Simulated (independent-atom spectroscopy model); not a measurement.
Peak areas are calculated for a homogeneous solid (computed cross sections, dipole angular factors, TPP-2M paths, tabulated binding energies of the elements, no chemical shifts). The TPP-2M gap parameter is set to 0, which shortens the paths if the solid is an insulator. Listed are full shells bound by more than 14 eV, with kinetic energy above 150 eV and area above 1 % of the strongest (a doublet is listed only if both partners pass the cuts on binding and kinetic energy, and then whole if its stronger partner passes 1 %); Auger lines and the 2s levels of N, O and F are left out, and shallow levels are bands in real solids. Conditions: photon energy 1486.7 eV, 54.7° between source and analyser; density 8.835 g/cm³.

Question: Every element of the compound shows at least one peak. Which elements are present, and in what ratio?

```tsv
binding energy (eV)	relative intensity
18.7	4.7
23.9	13.8
24.9	9.6
30.8	16.7
32.6	8.7
56.4	8.6
83.6	22.5
100.0	8.9
103.5	4.6
137.1	6.5
159.5	4.6
202.3	95.0
205.0	65.4
360.6	100.0
376.1	50.6
466.6	37.7
484.9	95.5
493.2	65.6
714.6	51.4
756.5	24.1
884.7	15.3
1116.4	34.8
1143.2	17.1
1299.0	6.8
```

In this model the signal per atom, relative to the largest, is 0.730 for the peak at 1116.4, 1.00 for the peak at 484.9, 0.419 for the peak at 360.6.

Answer: Nb₅GaSn₂. Assignments: 18.7 Ga 3d, 23.9 Sn 4d5/2, 24.9 Sn 4d3/2, 30.8 Nb 4p3/2, 32.6 Nb 4p1/2, 56.4 Nb 4s, 83.6 Sn 4p, 100.0 Ga 3p3/2, 103.5 Ga 3p1/2, 137.1 Sn 4s, 159.5 Ga 3s, 202.3 Nb 3d5/2, 205.0 Nb 3d3/2, 360.6 Nb 3p3/2, 376.1 Nb 3p1/2, 466.6 Nb 3s, 484.9 Sn 3d5/2, 493.2 Sn 3d3/2, 714.6 Sn 3p3/2, 756.5 Sn 3p1/2, 884.7 Sn 3s, 1116.4 Ga 2p3/2, 1143.2 Ga 2p1/2, 1299.0 Ga 2s. Intensity over signal per atom gives Ga 34.8/0.730 ≈ 48, Sn 95.5/1.00 ≈ 95, Nb 100.0/0.419 ≈ 240, in the ratio 1 : 2 : 5.
